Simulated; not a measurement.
Consider the following.

GaAs:
Space group Fm-3m (No. 225); a = b = c = 5.3041 Å, α = β = γ = 90.00°

```json
[
 {"atom": "As", "site": "4a", "symmetry": "m-3m", "x": "0.0000", "y": "0.0000", "z": "0.0000"},
 {"atom": "Ga", "site": "4b", "symmetry": "m-3m", "x": "0.5000", "y": "0.5000", "z": "0.5000"}
]
```
(The calculation used a cell of 2 atoms; values per cell refer to that cell.)

This is the PBEsol-relaxed structure.

Task: All from the unnamed program at the PBEsol level (PAW), unless another level is named. Estimate the Young's modulus.

Result: 70.6 GPa.

Task: And the elastic constants (relaxed ions, GPa)?

Result: C11 = 161, C12 = 42.3, C44 = 13.8.

The start of the workflow was typed in or built on a structure type; neither database checked (COD, Materials Project) lists it. It is not the phase usual at ambient conditions (space group No. 216). The cell was relaxed with PBEsol under the symmetry of its start; of distortions, only those at the zone centre were tested. As this level gives no gap, shear constants depend on the k-mesh and smearing (Fermi–Dirac, 0.1 eV here).

Potentials: the earlier of the program's two PAW sets. The files were generated under PBE; for other functionals the program regenerates the frozen cores, and for LDA and PBEsol the local potential too.
